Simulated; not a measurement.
SiRu:
```cif
data_Ru4Si4
_chemical_formula_sum 'Ru4 Si4'
_space_group_name_H-M_alt 'P 1'
_space_group_IT_number 1
_cell_length_a 4.70472
_cell_length_b 4.70472
_cell_length_c 4.70472
_cell_angle_alpha 90.000
_cell_angle_beta 90.000
_cell_angle_gamma 90.000
loop_
_space_group_symop_operation_xyz
  'x, y, z'
loop_
_atom_site_label
_atom_site_type_symbol
_atom_site_fract_x
_atom_site_fract_y
_atom_site_fract_z
_atom_site_occupancy
Ru1 Ru 0.12943 0.12943 0.12943 1
Ru2 Ru 0.62943 0.37057 0.87057 1
Ru3 Ru 0.87057 0.62943 0.37057 1
Ru4 Ru 0.37057 0.87057 0.62943 1
Si1 Si 0.83758 0.83758 0.83758 1
Si2 Si 0.33758 0.66242 0.16242 1
Si3 Si 0.16242 0.33758 0.66242 1
Si4 Si 0.66242 0.16242 0.33758 1
```

Relaxed with r²SCAN. Independent-particle spectrum: no excitons, no local fields, no scissors shift; 0.1 eV broadening; ε₁ of the summed bands alone.

**Question.** Tabulate the dielectric function from DFT-r²SCAN with PAW potentials.

**Answer.** 

| E (eV) | ε₁ xx | ε₂ xx |
|---|---|---|
| 0.0 | 36.12 | 0.00 |
| 0.3 | 47.06 | 3.44 |
| 0.6 | 16.74 | 20.68 |
| 0.9 | 21.34 | 11.27 |
| 1.2 | 21.39 | 11.56 |
| 1.5 | 25.28 | 13.15 |
| 1.8 | 19.78 | 19.14 |
| 2.1 | 16.39 | 18.18 |
| 2.4 | 16.14 | 16.69 |
| 2.7 | 13.25 | 20.31 |
| 3.0 | 9.84 | 21.05 |
| 3.3 | 2.52 | 16.95 |
| 3.6 | 2.31 | 13.25 |
| 3.9 | 4.53 | 10.88 |
| 4.2 | 4.94 | 12.03 |
| 4.5 | 5.09 | 9.87 |
| 4.8 | 6.16 | 10.82 |
| 5.1 | 6.32 | 12.51 |
| 5.4 | 2.82 | 13.53 |
| 5.7 | 3.23 | 10.76 |
| 6.0 | 3.81 | 10.81 |
| 6.3 | 4.36 | 11.81 |
| 6.6 | 3.38 | 13.57 |
| 6.9 | 1.52 | 13.05 |
| 7.2 | 0.73 | 12.54 |
| 7.5 | -0.42 | 12.54 |
| 7.8 | -1.52 | 12.07 |
| 8.1 | -2.82 | 11.48 |
| 8.4 | -3.94 | 10.44 |
| 8.7 | -3.47 | 8.18 |
| 9.0 | -3.39 | 8.79 |
| 9.3 | -3.87 | 7.67 |
| 9.6 | -4.08 | 7.07 |
| 9.9 | -4.23 | 6.39 |
| 10.2 | -3.83 | 5.34 |
| 10.5 | -3.45 | 4.99 |
| 10.8 | -3.33 | 5.05 |
| 11.1 | -3.80 | 4.67 |
| 11.4 | -3.40 | 3.79 |
| 11.7 | -3.02 | 3.44 |
| 12.0 | -2.66 | 3.42 |

**Question.** From ε at 1.9 eV (xx: 16.57 + 17.37i), find n, k, the normal reflectivity and the absorption coefficient.

**Answer.** n = 4.50, k = 1.928, R = 47 %, α = 2kE/ħc = 370000 cm⁻¹.

With all bands, ε∞ without local fields is 36.3.

Space group P2_13. The cell was relaxed with r²SCAN under the symmetry of its start. No spin polarisation was allowed. Scalar-relativistic: spin–orbit coupling is off unless named, which matters more the heavier the elements.

Potentials: the later of the program's two PAW sets.
